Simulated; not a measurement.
Polymorphs of ZrRu, each relaxed with plane-wave PAW PBE:

A: CsCl type (Pm-3m)
a = b = c = 3.270 Å, α = β = γ = 90.00°

| atom | site | symmetry | x | y | z |
|---|---|---|---|---|---|
| Ru | 1a | m-3m | 0.0000 | 0.0000 | 0.0000 |
| Zr | 1b | m-3m | 0.5000 | 0.5000 | 0.5000 |

B: rock salt (Fm-3m)
a = 5.3562 Å, b = 5.3562 Å, c = 5.3562 Å, α = 90.00°, β = 90.00°, γ = 90.00°

| atom | site | symmetry | x | y | z |
|---|---|---|---|---|---|
| Ru | 4a | m-3m | 0.0000 | 0.0000 | 0.0000 |
| Zr | 4b | m-3m | 0.5000 | 0.5000 | 0.5000 |

Task: Rank these by energy per atom at 0 K (lowest first), as PBE gives it.

Result: A (+0 meV/atom), B (+701 meV/atom)

Typed or built starts, not in the databases checked: B. Standing as an ambient phase not checked: A. All cells were relaxed under the symmetry of their starts (and spin orders); stability against distortions was not tested throughout. Rows with no word on spin ran without spin polarisation. Scalar-relativistic: spin–orbit coupling is off unless named, which matters more the heavier the elements.

Energies hold the estimated change up to a 700 eV cutoff; steps of a few meV lie near the error of the meshes.

Potentials: the later of the program's two PAW sets.
